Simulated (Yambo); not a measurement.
Yambo run on PbS (space group Cmcm, No. 63). The wavefunctions are PBE (stringent potentials; pw.x of Quantum ESPRESSO, ONCV potentials, no spin-orbit coupling) ones on a 4×4×2 mesh (28 occupied bands); a = 6.1607 Å, b = 6.1607 Å, c = 4.2679 Å, α = 90.00°, β = 90.00°, γ = 141.06°.

Yambo input:

```
rim_cut
gw0
dyson
el_el_corr
HF_and_locXC
ppa
em1d
RandQpts= 1000000
RandGvec= 1 Ry
EXXRLvcs= 88 Ry
VXCRLvcs= 352 Ry
Chimod= "HARTREE"
% BndsRnXp
 9 | 165 |
%
NGsBlkXp= 12 Ry
% LongDrXp
 1.0 | 1.0 | 1.0 |
%
PPAPntXp= 27.2114 eV
% GbndRnge
 1 | 165 |
%
GTermKind= "BG"
DysSolver= "n"
ExtendOut
% QPkrange
 2 | 2 | 28 | 29 |
 13 | 13 | 29 | 29 |
%
```

k points by index: 2 = (0, 0, -0.5), 13 = (-0.5, -0.5, 0).

The o-*.qp file then holds:

```
#    K-point    Band    Eo [eV]    E [eV]    E-Eo [eV]    Vxc [eV]    Vnlxc [eV]    Sc|Eo [eV]    Sc|E [eV]    dSc/dw|Eo [eV]    Re(Z)    Im(Z)
#
    2    28    0.000000    -0.443936    -0.443936    -13.52398    -15.13013    1.041118    1.162218    -7.421689    0.785703    -0.001402
    2    29    1.814066    1.848908    0.034842    -10.69246    -7.260843    -3.388582    -3.396778    -6.384126    0.809969    -0.001286
    13    29    1.274110    1.302396    0.028286    -10.80192    -7.574280    -3.192841    -3.199356    -6.248861    0.813243    -0.001270
```
(The two width columns are left out.) Convergence of these settings isn't established.

Geometry relaxed with PBE+D3(BJ).

This is not the ordinary phase of the substance; no match was found in the copy of COD used, and its stability was not checked.
